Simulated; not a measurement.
## Y6Al4Pt13: field gradients at two levels of theory

Cell: a measured structure from the Crystallography Open Database (COD), its atoms then relaxed with PBE in this cell.

Space group Im-3m (No. 229); a = 9.4422 Å.

```
site  Wyckoff  site symmetry       x       y       z
   Y      12e           4m.m  0.2995  0.0000  0.0000
  Al       8c           .-3m  0.2500  0.2500  0.2500
Pt11      24h           m.m2  0.0000  0.3216  0.3216
Pt23       2a           m-3m  0.0000  0.0000  0.0000
```

One atom of each set is listed; the run and its k-mesh use a cell of 23 atoms with edges of 8.18, 8.18, 8.18 Å.

First run. All values are calculated (DFT, PBE, plane waves and PAW, scalar-relativistic, 420 eV cutoff, Γ-centred 5×5×5 k-points, Fermi–Dirac smearing 0.05 eV), not measured.

| site | V_zz (10²¹ V/m²) | η |
| --- | --- | --- |
| Y | 4.13 | 0.00 |
| Al | 4.63 | 0.00 |
| Pt11 | 29.7 | 0.33 |

Second run. The same atoms and settings, except that the functional is r2SCAN and the cutoff is 500 eV.

**Question.** Given the first result, estimate the second.

**Answer.** 

```
site  V_zz     η  change of V_zz
   Y  4.57  0.00           +0.44
  Al  4.54  0.00           -0.09
Pt11  33.9  0.27           +4.16
```

The largest change of V_zz is on Pt11, from 29.7 to 33.9. In per cent, |V_zz| changes by +11 on Y, -2 on Al, +14 on Pt (all sites that start above 2). Sites without a gradient aren't listed.

The run finds no gap above 0.1 eV (a metal, or nearly one), so the gradients can move by 10 % or more with the k-mesh. Spin–orbit coupling is left out, which by the program's warning shifts gradients at and beside heavy atoms such as Pt by some per cent, and by up to a factor of two.
For the first run: At this cell the principal stresses reach 5 GPa in size with PBE, which can matter for small gradients.
For the second run: With these PAW files V_zz is typically within 2 to 3 % of all-electron values, but misses above 10 % occur on Al, Pt.

Timing: two timed runs behind this (inputs of 23 atoms) took 2 min of wall time each, on 2 threads of Intel Xeon at 2.5 GHz (Skylake/Cascade Lake). Launch command: `dft run input.yaml --threads 2 --pin off --max-ram 5120MiB --backend cpu --events-out ev --progress --plain --runs-dir out`. The hosts were shared with other jobs. The program was a development build.
